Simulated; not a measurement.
RuW (L1₀ or tetragonal B2), relaxed with PBE (plane waves, PAW): a = 2.7997 Å, b = 2.7997 Å, c = 3.8252 Å, α = 90.00°, β = 90.00°, γ = 90.00°.

| Item | Value |
|---|---|
| ΔH_f (eV/atom) | 0.05 |
| B₀ by P(V) fit (GPa) | 303 |

Problem. The same phase is relaxed and computed with r²SCAN in the same code. What are the cell and these values now?

Solution. a = b = 2.787 Å, c = 3.796 Å, α = β = γ = 90.00°.

- ΔH_f (eV/atom) = 0.08
- B₀ by P(V) fit (GPa) = 324

Constructed cells (a structure type filled with these elements, in neither database checked): RuW, L1₀ or tetragonal B2. All cells were relaxed under the symmetry of their starts (and spin orders); stability against distortions was not tested throughout. Named crystals with no word on spin ran without spin polarisation. Scalar-relativistic: spin–orbit coupling is off unless named, which matters more the heavier the elements.

Potentials: the earlier of the program's two PAW sets. The files were generated under PBE; for other functionals the program regenerates the frozen cores, and for LDA and PBEsol the local potential too.

The program is a plane-wave DFT code.

Formation energies count from the lowest solids of the elements computed at the same level, not from gases.
